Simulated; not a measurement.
**What DFT gives for PaCl4**

```xyz
10
Lattice="-4.1588 4.1588 3.7139 4.1588 -4.1588 3.7139 4.1588 4.1588 -3.7139" Properties=species:S:1:pos:R:3 pbc="T T T"
Cl    4.1588    0.4741    2.1912
Cl    1.6053    2.0794    4.0482
Cl    4.1588    3.6847    2.1912
Cl   -1.6053    2.0794    4.0482
Cl    0.0000    3.6847    1.5227
Cl    5.7640    2.0794   -0.3343
Cl    0.0000    0.4741    1.5227
Cl    2.5535    2.0794   -0.3343
Pa    4.1588   -2.0794    2.7855
Pa    0.0000    6.2381    0.9285
```

Level: r2SCAN, no spin polarisation; 500 eV; 6×6×6 Γ-centred mesh; fermi-dirac occupations (width 0.1 eV); the program, fixed geometry.

**Forces.** The largest is on Cl1 (and as large on other atoms): 0.36 eV/Å, components (0.00, 0.36, -0.04). It makes 173° with the line to a nearest neighbour, Pa9 at 2.62 Å, pointing away from it.
**Charges.** Bader charges in e: Pa +2.51, Cl -0.63. In the mean Pa gives up most and Cl takes most.
**Formation energy.** -2.13 eV an atom against the elements' usual phases (free molecules for gases, crystals otherwise, with no correction for O₂ or N₂), so it is bound against them; other compounds may still compete. Relaxing would lower it.
**Stress.** The pressure is 2.3 GPa (compression positive), so with the atoms held at these fractions the cell would first expand. The principal stresses 1.2, 2.8, 2.8 GPa differ, so its shape would change too.
**Contacts.** Cl–Pa at 2.62 Å: least valence density 0.50 e/Å³ and ELF 0.32 there. These are pseudo-fields; inside the PAW spheres they differ from the all-electron ones.
**Electronic structure.** It is a metal, with about 12 states/eV a cell as the mean within 0.25 eV of the Fermi level, mostly Pa f (96 %).

Origin: a database entry at a rescaled volume. Caveats: many states at the Fermi level without spin polarisation, so a magnetic state may lie lower; the Fermi level lies in a narrow band between gaps, which spin or distortion may split.

Cost: the run behind this (10 atoms in its input) took 3.8 min on one thread (processor not recorded). The program was a development build.
